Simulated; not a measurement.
Input file for the program:

Input:
```yaml
crystal:
  lattice:
    - [0.0, 2.237015, 2.237015]
    - [2.237015, 0.0, 2.237015]
    - [2.237015, 2.237015, 0.0]
  atoms:
    - { symbol: N, position: [0.0, 0.0, 0.0] }
    - { symbol: Hf, position: [0.5, 0.5, 0.5] }
kpoints:
  mp_grid: { grid: [9, 9, 9] }
basis: { xc_grid: 2 }
hamiltonian:
  xc: pbesol
  pseudopotentials: { kind: paw }
scf:
  occupations: { method: gaussian, width: 0.05 }
relax:
  f_tol: 0.02
  max_steps: 150
  cell: {}
output: { eigenvalues: true }
```

Output (shortened):

```
Pseudopotential: N, paw, valence charge 5
Pseudopotential: Hf, paw, valence charge 26
Functional definition: PBEsol
Crystal: 2 atoms, lattice volume = 22.389 Å³
Basis set: ecut = 420 eV, 411 PW (Γ), exchange–correlation on 48×48×48 points (8 copies of the dense FFT grid, shifted against one another)
Bands: 20, of which v1, the nominal top of the filled ones, is band 16 counted from 1 (15 counted from 0)
Symmetry: 48 space group operations
Space group: Fm-3m (ITA 225), of the structure as read, at distance tolerance 2.8e-5 Å
k-points: 35 of 729
SCF 1 converged in 6 iterations: F = -15980.247569 eV  dr2 = 1.19e-10
relax step   1: F+E_penalty+E_count = -15980.24756907 eV  Δ(F+E_penalty+E_count) = +0.000e0 eV  max|allowed force component| = 0.0 eV/Å  Δτ_max = 0.0000 Å  P = +5.460 GPa  Ω = 22.389 Å³  (6 SCF iters, dr2 threshold 1.00e-7 eV, accepted)
Crystal: 2 atoms, lattice volume = 22.995 Å³
Basis set: ecut = 420 eV, 459 PW (Γ), exchange–correlation on 48×48×48 points (8 copies of the dense FFT grid, shifted against one another)
SCF 2 converged in 7 iterations: F = -15980.250933 eV  dr2 = 2.33e-9
relax step   2: F+E_penalty+E_count = -15980.25093255 eV  Δ(F+E_penalty+E_count) = -3.363e-3 eV  max|allowed force component| = 0.0 eV/Å  Δτ_max = 0.0000 Å  P = -2.417 GPa  Ω = 22.995 Å³  energy of the carried Pulay correction = -2.051e-3 eV  (7 SCF iters, …
Crystal: 2 atoms, lattice volume = 22.806 Å³
SCF 3 converged in 5 iterations: F = -15980.253047 eV  dr2 = 3.79e-8
relax step   3: F+E_penalty+E_count = -15980.25304684 eV  Δ(F+E_penalty+E_count) = -2.114e-3 eV  max|allowed force component| = 0.0 eV/Å  Δτ_max = 0.0000 Å  P = -0.071 GPa  Ω = 22.806 Å³  energy of the carried Pulay correction = -1.416e-3 eV  (5 SCF iters, …
Crystal: 2 atoms, lattice volume = 22.800 Å³
SCF 4 converged in 3 iterations: F = -15980.253067 eV  dr2 = 1.16e-8
relax step   4: F+E_penalty+E_count = -15980.25306674 eV  Δ(F+E_penalty+E_count) = -1.989e-5 eV  max|allowed force component| = 0.0 eV/Å  Δτ_max = 0.0000 Å  P = +0.000 GPa  Ω = 22.800 Å³  energy of the carried Pulay correction = -1.397e-3 eV  (3 SCF iters, …
Crystal: 2 atoms, lattice volume = 22.800 Å³
SCF 5 converged in 6 iterations: F = -15980.254558 eV  dr2 = 8.57e-12
relax step   5: F+E_penalty+E_count = -15980.25455754 eV  Δ(F+E_penalty+E_count) = -1.491e-3 eV  max|allowed force component| = 0.0 eV/Å  Δτ_max = 0.0000 Å  P = +0.087 GPa  Ω = 22.800 Å³  stress off target by 8.65e-2 GPa  SCF on the basis re-selected at this …
Crystal: 2 atoms, lattice volume = 22.807 Å³
SCF 6 converged in 3 iterations: F = -15980.254537 eV  dr2 = 4.66e-9
relax step   6: F+E_penalty+E_count = -15980.25453692 eV  Δ(F+E_penalty+E_count) = +2.062e-5 eV  max|allowed force component| = 0.0 eV/Å  Δτ_max = 0.0000 Å  P = +0.002 GPa  Ω = 22.807 Å³  energy of the carried Pulay correction = -2.248e-5 eV  (3 SCF iters, …
Crystal: 2 atoms, lattice volume = 22.807 Å³
SCF 7 converged in 5 iterations: F = -15980.254537 eV  dr2 = 7.73e-12
relax step   7: F+E_penalty+E_count = -15980.25453692 eV  Δ(F+E_penalty+E_count) = -5.075e-10 eV  max|allowed force component| = 0.0 eV/Å  Δτ_max = 0.0000 Å  P = +0.002 GPa  Ω = 22.807 Å³  stress off target by 2.47e-3 GPa  SCF on the basis re-selected at this …
SCF converged after 5 iterations
Stability not checked: this state was not tested for a lower state beside it, because too few of the mixer's solves of this state at the end of the SCF gave a …
Free energy (F): -15980.254537 eV
Harris-Foulkes:  -15980.254537 eV  (|F-HF|=1.09e-11)
Internal energy: -15980.252217 eV  (E = F + TS)
E sigma→0 (E₀):  -15980.253377 eV
Entropy (-TS):   -0.002320 eV (-1.160 meV/atom)
Fermi energy:    23.947450 eV
--- Per-component energies (eV) ---
  E_band       = 186.740884
  E_kinetic    = 557.369647
  E_local      = -4693.837601  (includes V_loc(G=0)·N_el)
  E_nonlocal   = -1192.578561
  E_hartree    = 2229.749319
  E_xc         = -359.058168
  E_vxc        = -344.584044  (∫ρ·V_xc dr)
  E_paw        = -6929.696888  (= ΣΔE_a)
  E_vpaw       = 1400.872653  (= ΣTr[D̂ρ^β])
  E_aug_tail   = 0.000093  (compensation charges beyond the density's cutoff)
  E_ewald      = -5593.479249
  E_core_change = 1.279190  (= ΣΔE_core)
  E_smearing   = -0.002320  (= −TS)
  E_closure    =  0.000000  (closes the sum)
  Σ components = -15980.254537   (vs F -15980.254537, Δ=0.00e0)
--- Forces (eV/Å), atoms counted from 1 ---
  atom   1  N      0.00000000     0.00000000     0.00000000
  atom   2  Hf     0.00000000     0.00000000     0.00000000
  max |Σ_I F_I| component: 0.0 eV/Å
--- Stress (GPa, compression-positive) ---
        0.002473       0.000000       0.000000
        0.000000       0.002473       0.000000
        0.000000       0.000000       0.002473
  P = ⅓ Tr σ = 0.0025 GPa (0.025 kbar)
--- Band table (eV; the first three rows and the last of 35) ---
  k-point 0: bands = ["-38.6682", "-7.0696", "-7.0696", "-7.0696", "6.4503", "11.3847", "11.3847", "11.3847", "11.4207", "11.5247", "11.5247", "11.5247", "21.0597", "21.0597", "21.0597", "23.5652", "23.5652", "23.5652", "25.8436", "25.9135"]
  k-point 1: bands = ["-38.6606", "-7.1993", "-7.0802", "-7.0802", "6.7337", "11.3877", "11.3954", "11.3954", "11.4272", "11.5157", "11.5157", "11.5251", "19.9348", "20.3702", "20.3702", "23.8616", "23.9750", "23.9750", "26.6883", "26.8349"]
  k-point 2: bands = ["-38.6414", "-7.5123", "-7.1070", "-7.1070", "7.4672", "11.4083", "11.4238", "11.4238", "11.4457", "11.4946", "11.4946", "11.5260", "18.0251", "19.2066", "19.2066", "24.3635", "24.9749", "24.9749", "28.3152", "28.8054"]
  k-point 34: bands = ["-38.5831", "-7.7250", "-7.5980", "-7.3952", "8.1803", "11.4363", "11.4510", "11.4587", "11.4749", "11.4791", "11.5016", "11.5432", "17.5773", "18.4795", "18.5224", "24.4944", "25.8547", "29.4077", "29.4858", "30.6117"]
--- Relaxed structure (5 steps of the walk, 5 accepted, 2 SCFs on fresh bases) ---
  F+E_penalty+E_count = -15980.25453692 eV   max|allowed force component| = 0.0 eV/Å   (the final SCF, on the basis selected at the relaxed cell)
  cell:  # Å, volume = 22.8068 Å³
    - [0.0, 2.2508419862233797, 2.2508419862233797]
    - [2.2508419862233797, 0.0, 2.2508419862233797]
    - [2.2508419862233797, 2.2508419862233797, 0.0]
  atoms:
    - { symbol: N, position: [0.0, 0.0, 0.0] }
    - { symbol: Hf, position: [0.5, 0.5, 0.5] }
```

Cost: about 13 core-seconds (a rough figure) on shared cores.

Symmetry was held in the PBEsol relaxation. No spin polarisation was allowed. Spin–orbit coupling is left out wherever it is not named.

Potentials: the later of the program's two PAW sets.

The program is a plane-wave DFT code.
